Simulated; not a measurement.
Space group Pm-3m (No. 221). a = 6.146 Å, b = 6.146 Å, c = 6.146 Å, α = 90.00°, β = 90.00°, γ = 90.00°
```csv
atom,site,symmetry,x,y,z
Yb,3d,4/mm.m,0.5000,0.0000,0.0000
Cd,3c,4/mm.m,0.0000,0.5000,0.5000
As,1a,m-3m,0.0000,0.0000,0.0000
```

Equation of state of this Yb$_{3}$Cd$_{3}$As structure (not necessarily the ground state), with shape and atoms relaxed at each volume where symmetry leaves them free. It has no gap at any of these volumes. Level of theory: DFT PBE, scalar-relativistic, plane waves, PAW.

Cutoff 420 eV; k points 6×6×6 on the computed 7-atom cell (Γ-centred); Gaussian smearing, width 0.10 eV; no spin polarisation.

| V (Å³/atom) | E − E(largest V) (meV/atom) | P (GPa) |
| --- | --- | --- |
| 30.186 | 4.45 | 3.02 |
| 31.181 | -10.55 | 1.85 |
| 32.177 | -18.95 | 0.87 |
| 33.172 | -21.72 | 0.03 |
| 34.167 | -19.66 | -0.68 |
| 35.162 | -13.52 | -1.28 |
| 36.489 | 0.00 | -1.94 |

Fit a third-order Birch–Murnaghan equation, E = E0 + (9V0B0/16)·[(x − 1)³B0' + (x − 1)²(6 − 4x)] with x = (V0/V)^(2/3), to E(V).

V0 = 33.22 Å³/atom, B0 = 26 GPa, B0' = 4.3.

Spin-orbit coupling is left out, which matters for the bands of heavy elements.

The cell was found from a structure generator's guess, not taken from experiment. The 4f shell has no Hubbard U here.

One of the runs behind this, the PBE cell relaxation (7 atoms in its input), took 1.7 min of wall time on one thread of Arm Neoverse V1, with a peak memory of 0.69 GiB. The command was `dft run input.yaml --threads 1 --pin off --max-ram 2048MiB --backend cpu --events-out ev --progress --plain --runs-dir out`. The host was shared, so the time is rough. The program was a development build.
